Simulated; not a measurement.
CsCl (rock salt), relaxed with HSE06 (plane waves, PAW): a = 7.0401 Å, b = 7.0401 Å, c = 7.0401 Å, α = 90.00°, β = 90.00°, γ = 90.00°.

gap (eV): 6.13
B₀ by P(V) fit (GPa): 12.9

### Question
The same phase is relaxed and computed with LDA in the same code. What are the cell and these values now?

### Answer
a = b = c = 6.7366 Å, α = β = γ = 90.00°.

- gap (eV) = 4.73
- B₀ by P(V) fit (GPa) = 19.4

Not the usual ambient phase: CsCl, rock salt. All cells were relaxed under the symmetry of their starts (and spin orders); stability against distortions was not tested throughout. Spin–orbit coupling is left out wherever it is not named.

Potentials: the earlier of the program's two PAW sets. The files were generated under PBE; for other functionals the program regenerates the frozen cores, and for LDA and PBEsol the local potential too.

The program is a plane-wave DFT code.
